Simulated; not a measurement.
BaO2 (MoSi2 or CaC2 type, I4/mmm), PBE (plane waves, PAW), all energies at zero smearing, with the estimated change up to a 700 eV cutoff added, with one set of potentials and settings (totals compare only within such a set). Cell of 3 atoms (1 Ba, 2 O): -7085.137 eV.

```csv
element,reference phase,E (eV/atom)
Ba,"Im-3m, 1 atoms in the cell",-5949.5401
O,"C2/m, 4 atoms in the cell, spin-polarised",-565.0000
```

Formation energy per atom, worked out: (-7085.137 − 1×(-5949.5401) − 2×(-565.0000))/3 = -1.866 eV/atom (-180 kJ per mol of atoms), at 0 K, without zero-point energy or fitted corrections.

The workflow started from a Materials Project entry (that database holds measured and hypothetical structures alike); the Crystallography Open Database files this formula in space group No. 139, but the cells were not matched. Whether it is the stable phase at ambient conditions was not checked. The cell was relaxed with PBE under the symmetry of its start; whether a distortion lowers the energy is not shown. The references are the lowest solids computed at this level, not always the standard phases (solids in place of the gases). Scalar-relativistic: spin–orbit coupling is off unless named, which matters more the heavier the elements.

Potentials: the later of the program's two PAW sets.
